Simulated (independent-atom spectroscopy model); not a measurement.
LaCrS₃: X-ray fluorescence

Material: LaCrS₃, density 4.798 g/cm³ (from a DFT-relaxed cell). Calculated with the Sherman equation for a thick sample under monochromatic light: primary fluorescence only, ideal detector. Only a fixed set of main lines is modelled (Kα, Kβ; from Sc Lℓ, Lη, Lα, Lβ1-4,6,15, Lγ1-3; from Gd Mα and Mβ, which are rough), and Siegbahn partners within 80 eV are merged at their weighted mean. Lines under 1 keV or 0.3 % are left out.

Input settings:

```yaml
task: "xrf"
elements: ["La", "Cr", "S"]
counts: [1, 1, 3]
density: 4.798   # g/cm^3
photon_energy: 59.54   # keV
incidence_angle: 60   # deg
take_off_angle: 40   # deg
```

Conditions: 59.54 keV photons, incidence 60°, take-off 40° from the surface.

```csv
energy (keV),assignment,relative intensity,depth (μm)
4.649,"La Lα1,2",0.33,4.2
33.034,La Kα2,53.4,150
33.442,La Kα1,100.0,150
37.720,La Kβ3,12.1,180
37.801,La Kβ1,23.5,180
38.728,La Kβ2,7.9,190
```

The depth is the 1/e sampling depth of each line in this geometry.

No peak is listed for Cr, S: its lines are not excited, lie outside the range or fall under the cut.
